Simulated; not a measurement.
An input (plane waves, PAW) for ThSb, relaxed from a wurtzite start to space group P6_3/mmc (read at 0.02 Å) that has something wrong with it:

```yaml
crystal:
  lattice:
    - [5.348439017796, 0.0, 0.0]
    - [-2.674219508898, 4.631884060003, 0.0]
    - [0.0, 0.0, 6.2348114941]
  atoms:
    - { symbol: Th, position: [0.6666666666667, 0.3333333333333, 0.0626] }
    - { symbol: Th, position: [0.3333333333333, 0.6666666666667, 0.5626] }
    - { symbol: Sb, position: [0.6666666666667, 0.3333333333333, 0.5626] }
    - { symbol: Sb, position: [0.3333333333333, 0.6666666666667, 0.0626] }
basis:
  ecutwfc: 420
  ecutrho_ratio: 4
kpoints:
  mp_grid: { grid: [8, 8, 4] }
hamiltonian:
  xc: pbesol
scf:
  max_iter: 50
output:
  forces: true
  stress: true
```

Launched as:
```sh
dft run input.yaml --threads 4 --pin off --max-ram 4096MiB --backend cpu --events-out ev --progress --plain --runs-dir out
```

Problem. What is wrong with it?

Solution. No occupation method. Against the sound input: scf.occupations: {"method": "gaussian", "width": 0.05} → null (the cap on iterations is only a precaution).

What the program printed:

```
Error: YAML parse error: `scf.occupations.method` is required: fixed only where the cell keeps a band gap throughout the run, explicit beside scf.occupations.values (under evaluate: without them), else a smearing such as fermi_dirac (scf.occupations.width is optional; its entry in the input reference gives the default)
```

The input was refused before any iteration.  The run before the change (PBEsol, 420 eV, 8×8×4 mesh) gave:

| run | P (GPa) | gap on the mesh (eV) | cell moment (μB) | largest force component (eV/Å) |
| --- | --- | --- | --- | --- |
| sound | -0.1 | metal | – | 0.000 |

The start was a prototype's sites filled with these elements. The Crystallography Open Database lists the compound in space group Fm-3m (rock salt), so this is a trial structure.
